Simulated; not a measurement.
Ti₃C₂Te₂:
```yaml
crystal:
  lattice:
    - [3.22853, 0.00000, 0.00000]
    - [-1.61427, 2.79599, 0.00000]
    - [0.00000, 0.00000, 44.00000]
  atoms:
    - { symbol: Ti, position: [0.33333, 0.66667, 0.44784] }
    - { symbol: C, position: [0.66667, 0.33333, 0.47119] }
    - { symbol: Ti, position: [0.00000, 0.00000, 0.50000] }
    - { symbol: C, position: [0.33333, 0.66667, 0.52881] }
    - { symbol: Ti, position: [0.66667, 0.33333, 0.55216] }
    - { symbol: Te, position: [0.00000, 0.00000, 0.60055] }
    - { symbol: Te, position: [0.00000, 0.00000, 0.39945] }
```
The layer is periodic in x and y and isolated along z.

Relaxed with r²SCAN+D4. Special points in fractions of this cell's reciprocal vectors: Γ (0.000, 0.000, 0.000); M (0.500, 0.000, 0.000); K (0.333, 0.333, 0.000).

Question: List the band energies nearest the Fermi level at these points for r²SCAN+D4 (plane waves, PAW).

Answer: In eV from the Fermi level; about four levels below and three above (degenerate sets whole), none deeper than 8.9 eV; points with the same levels are listed once.

| k | below | above |
|---|---|---|
| Γ | -3.41 -3.41 -2.25 -2.25 -2.08 | 0.20 0.20 0.85 |
| M | -2.56 -2.34 -1.57 -0.15 | 0.06 1.48 1.96 |
| K | -2.58 -2.56 -2.56 -2.56 | 0.84 0.84 1.32 |

Space group P-3m1. The layer was typed in or built on a layer type; whether it exists free-standing was not checked. The r²SCAN+D4 relaxation kept the symmetry of its start; whether a distortion lowers the energy is not shown. No spin polarisation was allowed. Scalar-relativistic: spin–orbit coupling is off unless named, which matters more the heavier the elements.

Potentials: the later of the program's two PAW sets.
